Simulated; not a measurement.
Ag$_{2}$F:
```xyz
3
Lattice="3.0458 0.0000 0.0000 -1.5229 2.6377 0.0000 0.0000 0.0000 5.7898" Properties=species:S:1:pos:R:3 pbc="T T T"
Ag     0.0000     1.7585     4.0061
Ag     1.5229     0.8792     1.7837
F      0.0000     0.0000     0.0000
```

Relaxed with PBE. Special points in fractions of this cell's reciprocal vectors: Γ (0.000, 0.000, 0.000); M (0.500, 0.000, 0.000); K (0.333, 0.333, 0.000); A (0.000, 0.000, 0.500); L (0.500, 0.000, 0.500); H (0.333, 0.333, 0.500).

### Question
List the band energies nearest the Fermi level at these points for DFT-PBE with spin–orbit coupling with PAW potentials.

### Answer
In eV from the Fermi level; about four levels below and three above (degenerate sets whole), none deeper than 8.9 eV; points with the same levels are listed once.

```tsv
k	below	above
Γ	-2.08 -2.08 -1.96 -1.96	3.24 3.24 3.60 3.60
M	-2.33 -2.33 -1.97 -1.97	1.48 1.48 2.59 2.59
K	-2.29 -2.29 -1.57 -1.57	4.20 4.20 4.29 4.29
A	-2.61 -2.61 -2.51 -2.51	0.09 0.09 7.87 7.87
L	-2.07 -2.07 -1.78 -1.78	1.98 1.98 2.57 2.57
H	-2.52 -2.52 -2.23 -2.23	3.87 3.87 3.96 3.96
```

Space group P-3m1 (anti-CdI2 type). The first step of the workflow began from a Materials Project structure, measured or hypothetical; the Crystallography Open Database files this formula in space group No. 164, but the cells were not matched. Its standing as an ambient phase is unchecked. The cell was relaxed with PBE under the symmetry of its start; of distortions, only those at the zone centre were tested. The run is not spin-polarised. With an odd number of electrons in the cell and no spin polarisation, the count alone makes it a metal.

Potentials: the later of the program's two PAW sets.
